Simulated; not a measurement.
# Ge₃Pd: from a guess to a relaxed structure

All numbers below come from DFT PBE, scalar-relativistic, plane waves, PAW. Cutoff 420 eV, Gaussian smearing, Γ-centred meshes. Cell and atoms relax first on a coarse mesh, the cell is then made exact in the group found at 0.06 to 0.08 Å, and last on a converged mesh; the steps can't lower the symmetry of their start. No spin polarisation.

The guess for Ge₃Pd was proposed by analogy with related compounds (Cmce, No. 64). Its size is a guess.

```cif
data_structure
_symmetry_space_group_name_H-M 'P 1'
_symmetry_Int_Tables_number 1
_cell_length_a 8.4036
_cell_length_b 8.4036
_cell_length_c 5.9500
_cell_angle_alpha 90.000
_cell_angle_beta 90.000
_cell_angle_gamma 41.248
_cell_volume 277.04
loop_
_atom_site_label
_atom_site_type_symbol
_atom_site_fract_x
_atom_site_fract_y
_atom_site_fract_z
_atom_site_occupancy
Ge1 Ge 0.50000 0.00000 0.75000 1
Ge2 Ge 0.00000 0.50000 0.25000 1
Ge3 Ge 0.00000 0.50000 0.75000 1
Ge4 Ge 0.50000 0.00000 0.25000 1
Ge5 Ge 0.24800 0.92000 0.33600 1
Ge6 Ge 0.92000 0.24800 0.66400 1
Ge7 Ge 0.08000 0.75200 0.33600 1
Ge8 Ge 0.25200 0.58000 0.83600 1
Ge9 Ge 0.42000 0.74800 0.83600 1
Ge10 Ge 0.58000 0.25200 0.16400 1
Ge11 Ge 0.74800 0.42000 0.16400 1
Ge12 Ge 0.75200 0.08000 0.66400 1
Pd1 Pd 0.16800 0.16800 0.00000 1
Pd2 Pd 0.33200 0.33200 0.50000 1
Pd3 Pd 0.83200 0.83200 0.00000 1
Pd4 Pd 0.66800 0.66800 0.50000 1
```

Energies over the elements count from the elements' standard structures at the same level, with no fitted energy shifts.

Q: What does it relax into?

A: The symmetry stays Cmce (No. 64). The volume per atom grows by 8.4 %, from 17.3 to 18.8 Å³. The shortest distance goes from 2.46 Å (Ge–Pd) to 2.56 Å (Ge–Ge). The end is written in a standard setting, so origin, axes and order of atoms can differ from the start's. Conventional cell: a = 16.248 Å, b = 6.073 Å, c = 6.085 Å. Ge on a site of symmetry 2 has 4 Pd at 2.68–2.71 Å and 6 Ge at 2.90–3.04 Å; Ge on a site of symmetry 1 has 2 Ge at 2.56–2.64 Å, 2 Pd at 2.58 Å, 1 Ge at 2.90 Å and 4 Ge at 3.26 Å; around Pd lie 8 Ge at 2.58–2.71 Å.

```
Ge Pd
1.0
     8.12420   -3.03640    0.00000
     8.12420    3.03640    0.00000
     0.00000    0.00000    6.08479
Ge Pd
12 4
Direct
  0.00463 0.49537 0.25000
  0.49537 0.00463 0.75000
  0.50463 0.99537 0.25000
  0.99537 0.50463 0.75000
  0.73216 0.42539 0.84646
  0.42539 0.73216 0.15354
  0.57461 0.26784 0.84646
  0.76784 0.07461 0.34646
  0.92539 0.23216 0.34646
  0.07461 0.76784 0.65354
  0.23216 0.92539 0.65354
  0.26784 0.57461 0.15354
  0.65004 0.65004 0.50000
  0.84996 0.84996 0.00000
  0.34996 0.34996 0.50000
  0.15004 0.15004 0.00000
```

Q: Give its energy and gap.

A:

| Property | Result |
| --- | --- |
| Formation energy | −0.12 eV/atom |
| Gap on the 6×6×6 mesh of the 16-atom cell | 0 eV (a metal) |

A negative formation energy is needed for stability but isn't enough: competing phases decide.

The last run used Gaussian smearing of 0.10 eV. A later test with randomly moved atoms came back to the same energy, though modes that don't fit the test's cell weren't probed.

Wall times with 16 atoms in the input, where recorded: PBE single point, 1.8 min; PBE cell relaxation (2 runs), 64 s to 6.6 min each. They ran on one thread of Intel Xeon 6975P-C (Granite Rapids). Launch command: `dft run input.yaml --threads 1 --pin off --max-ram 2560MiB --backend cpu --events-out ev --progress --plain --runs-dir out`. Each time covers all that its run computed. The hosts were shared, so the times are rough. The program was a development build.
